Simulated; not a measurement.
## Property card for GaMo2N

GaMo2N:
```
GaMo2N
1.0
    2.84585     0.00000     0.00000
   -1.42293     2.46458     0.00000
    0.00000     0.00000    14.24743
Ga Mo N
2 4 2
Direct
  0.33333   0.66667   0.75000
  0.66667   0.33333   0.25000
  0.33333   0.66667   0.09561
  0.66667   0.33333   0.59561
  0.66667   0.33333   0.90439
  0.33333   0.66667   0.40439
  0.00000   0.00000   0.00000
  0.00000   0.00000   0.50000
```

Space group P6_3/mmc (No. 194); conventional cell a = b = 2.846 Å, c = 14.247 Å, α = β = 90.00°, γ = 120.00°.

Method: PBEsol in a plane-wave PAW code. Structure relaxed to zero pressure with the same functional. Other levels are named where they apply.

### Cell and energy

```json
{
  "volume_per_atom": "12.49 Å³",
  "density": "9.16 g/cm³",
  "Formation energy from the elements (no fitted shifts)": "-0.26 eV/atom"
}
```

### Electronic structure

```json
{
  "electronic_character": "metallic (no gap)",
  "Density of states at the Fermi level": "0.84 states/eV per atom (mean over ±0.08 eV)"
}
```

### Magnetism

```json
{
  "magnetic_order": "non-magnetic (starting moments vanished)"
}
```

### Mechanics

```json
{
 "Elastic constants (relaxed ions, GPa)": "C11 = 262, C12 = 225, C13 = 200, C33 = 393, C44 = 103",
 "mechanical_stability": "stable (all eigenvalues of C positive)",
 "hill_bulk_and_shear_moduli": "238 and 49.6 GPa",
 "Young's modulus": "139 GPa",
 "Poisson's ratio": "0.40",
 "debye_temperature_from_the_elastic_constants": "338 K"
}
```

The start of the workflow was typed in or built on a structure type; neither database checked (COD, Materials Project) lists it. Its standing as an ambient phase is unchecked. The PBEsol relaxation kept the symmetry of its start; whether a distortion lowers the energy is not shown. The workflow began spin-polarised and lost its moments. As this level gives no gap, shear constants depend on the k-mesh and smearing (Fermi–Dirac, 0.1 eV here). The references are the lowest solids computed at this level, not always the standard phases (solids in place of the gases). Scalar-relativistic: spin–orbit coupling is off unless named, which matters more the heavier the elements.

Potentials: the earlier of the program's two PAW sets. The files were generated under PBE; for other functionals the program regenerates the frozen cores, and for LDA and PBEsol the local potential too.
